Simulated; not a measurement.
Free-standing sheets of FSi2, diamond (111) sheet of 2 bilayers layer and NiSb2Te4, MnBi2Te4-type layer are relaxed with plane-wave PAW r²SCAN+D4. Aligned at the vacuum level, what band offsets and what type of junction result?

FSi2: VBM -6.61, CBM -5.30 eV; NiSb2Te4: VBM -4.35, CBM -4.13 eV. Valence offset 2.25 eV (NiSb2Te4 higher), conduction offset 1.17 eV (FSi2 lower): type III (broken gap).

Mismatch of the primitive lattice constants: 3.867 against 4.157 Å, 7.0 %.

Natural alignment of Kohn–Sham levels: no interface dipole, strain or quasiparticle shift.

Spin orders computed, not proven ground states: NiSb2Te4, MnBi2Te4-type layer ferromagnetic. All cells were relaxed under the symmetry of their starts (and spin orders); stability against distortions was not tested throughout. Scalar-relativistic: spin–orbit coupling is off unless named, which matters more the heavier the elements. Constructed layers (a layer type filled with these elements): FSi2, diamond (111) sheet of 2 bilayers layer; NiSb2Te4, MnBi2Te4-type layer.

Potentials: the later of the program's two PAW sets.
